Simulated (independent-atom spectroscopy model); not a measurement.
Angle-resolved photoemission from 2.9 nm La₂O₃ on Al₂O₃

Model calculation of the angle-resolved photoelectron peak ratio of a uniform film on a substrate, with effective attenuation lengths from TPP-2M inelastic mean free paths (nominal band gaps) corrected for elastic scattering by the single-scattering albedo, Dirac-Hartree-Slater cross sections, magic-angle geometry in the dipole approximation. Angles are from the surface normal. Film La₂O₃ (6.25 g/cm³) on Al₂O₃ (3.95 g/cm³), photon energy 1253.6 eV, peaks La 3d5/2 (film) and Al 2s (substrate).

Attenuation lengths: 0.803 nm for the film peak in the film, 1.74 nm for the substrate peak in the film and 2.39 nm in the substrate.

The ratio is R = R∞·[1 − exp(−d/(L_f cos θ))]/exp(−d/(L_s cos θ)), with L_f and L_s the first two lengths and R∞ = 6.357 the ratio of the bulk signals, which holds the third.

| emission angle (°) | film/substrate ratio |
| --- | --- |
| 0 | 32.7 |
| 10 | 33.6 |
| 20 | 36.5 |
| 30 | 42.7 |
| 40 | 55.3 |
| 45 | 66.4 |
| 50 | 84.3 |
| 55 | 115 |
